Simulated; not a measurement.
BaF₂ (fluorite, Fm-3m) at seven volumes, LDA (plane waves, PAW), scaled uniformly. One row is withheld.

```tsv
V (Å³/atom)	P (GPa)	gap on the k-mesh (eV)
16.741	?	?
17.293	5.16	7.01
17.845	2.36	6.89
18.397	0.00	6.76
18.949	-1.98	6.64
19.501	-3.64	6.53
20.052	-5.03	6.41
```

Q: Fit the shown pressures and predict the withheld one.

A: P = (3/2)B₀(x^(7/2) − x^(5/2))[1 + (3/4)(B′ − 4)(x − 1)] with x = (V₀/V)^(2/3). Least squares on the six rows gives V₀ = 18.397 Å³/atom, B₀ = 71.8 GPa, B′ = 4.82. At V = 16.741, x = 1.0649 and P = 8.51 GPa. The run itself gave 8.51 GPa.

Q: Do the same for the gap.

A: A parabola in y = ln(V/V₀) gives E_g = 6.76 + (-4.0)y + (0)y² eV; at y = -0.0943 that is 7.14 eV. The run gave 7.13 eV.

Symmetry was held in the LDA relaxation. Spin–orbit coupling is left out wherever it is not named.

Potentials: the earlier of the program's two PAW sets. The files were generated under PBE; for other functionals the program regenerates the frozen cores, and for LDA and PBEsol the local potential too.
